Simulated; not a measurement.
According to DFT-PBE with PAW potentials, La3In in the Cu3Au type structure (Pm-3m) relaxes to a = 5.078 Å. In has 12 nearest neighbours from 3.59 Å (cuboctahedral). Against the elements it lies at -0.30 eV/atom, with no fitted shifts.

Electronic character: metallic (no gap). Gap from PBE with spin–orbit coupling: none (metallic).

The bulk modulus is 38.1 GPa. The relaxed-ion elastic constants in GPa are C11 = 58.8, C12 = 27.8, C44 = 24.5. The elastic constants imply a Debye temperature near 180 K. The highest mode at Γ lies at 100 cm⁻¹. Bader charges are La +0.48, In -1.43 e.

The first step of the workflow began from a Materials Project structure, measured or hypothetical; the Crystallography Open Database files this formula in space group No. 221, but the cells were not matched. Whether it is the stable phase at ambient conditions was not checked. The cell was relaxed with PBE under the symmetry of its start; of distortions, only those at the zone centre were tested. As this level gives no gap, shear constants depend on the k-mesh and smearing (Fermi–Dirac, 0.1 eV here). As this level gives no gap, phonon frequencies hold no LO–TO term and depend on the k-mesh and smearing (Fermi–Dirac, 0.1 eV here). The references are the lowest solids computed at this level, not always the standard phases. Scalar-relativistic: spin–orbit coupling is off unless named, which matters more the heavier the elements.

Potentials: the later of the program's two PAW sets.
